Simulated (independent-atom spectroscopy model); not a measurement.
Model calculation of the angle-resolved photoelectron peak ratio of a uniform film on a substrate, with effective attenuation lengths from TPP-2M inelastic mean free paths (nominal band gaps) corrected for elastic scattering by the single-scattering albedo, Dirac-Hartree-Slater cross sections, magic-angle geometry in the dipole approximation. Angles are from the surface normal. Film CuO (6.19 g/cm³) on Al₂O₃ (3.95 g/cm³), photon energy 1486.7 eV, peaks Cu 2p3/2 (film) and Al 2s (substrate).

Attenuation lengths: 0.941 nm for the film peak in the film, 2.01 nm for the substrate peak in the film and 2.81 nm in the substrate.

Question: The model is R = R∞·[1 − exp(−d/(L_f cos θ))]/exp(−d/(L_s cos θ)), with L_f and L_s the lengths of the film and substrate peaks in the film, and R∞ = 7.409 the ratio of the two bulk signals. How thick is the film?

| emission angle (°) | film/substrate ratio |
| --- | --- |
| 0 | 48.1 |
| 10 | 49.5 |
| 20 | 54.5 |
| 30 | 64.9 |
| 40 | 86.7 |
| 45 | 107 |
| 50 | 139 |
| 55 | 199 |

Answer: d = 3.8 nm. At normal emission 1 − exp(−d/L_f) = 0.982 and exp(−d/L_s) = 0.151, which gives R ≈ 48.1.
